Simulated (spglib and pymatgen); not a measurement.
## Cs₂PtC₂: a form to analyse

```
CELL_PARAMETERS angstrom
      5.70110     0.00000     0.00000
     -2.85055     4.93730     0.00000
      0.00000     0.00000     5.21268
ATOMIC_POSITIONS crystal
  Cs 0.33333 0.66667 0.27555
  Cs 0.66667 0.33333 0.72445
  Pt 0.00000 0.00000 0.00000
  C  0.00000 0.00000 0.37828
  C  0.00000 0.00000 0.62172
```

Q: Give the reciprocal lattice vectors (with 2π) and the volume of the Brillouin zone.

A: rows in 1/Å:
```
1.1021  0.6363  0.0000
0.0000  1.2726  0.0000
0.0000  0.0000  1.2054
```

Zone volume 1.691 Å⁻³.

Q: How many irreducible k-points remain of a Γ-centred 7×7×7 mesh, with time reversal?

A: 44 of 343.

Q: Give a standard band path and its points in this reciprocal basis.

A: Several could match; the one computed here: the path of Hinuma et al. (seekpath, lattice type hP2): Γ–M, M–K, K–Γ, Γ–A, A–L, L–H, H–A, L–M, H–K.

```csv
point,k1,k2,k3
Γ,0.0000,0.0000,0.0000
M,0.5000,0.0000,0.0000
K,0.3333,0.3333,0.0000
A,0.0000,0.0000,0.5000
L,0.5000,0.0000,0.5000
H,0.3333,0.3333,0.5000
```

The structure is the DFT-relaxed one (GGA, GGA+U or r2SCAN) of Materials Project entry mp-505825. (spglib and pymatgen; tolerance 0.01 Å.)
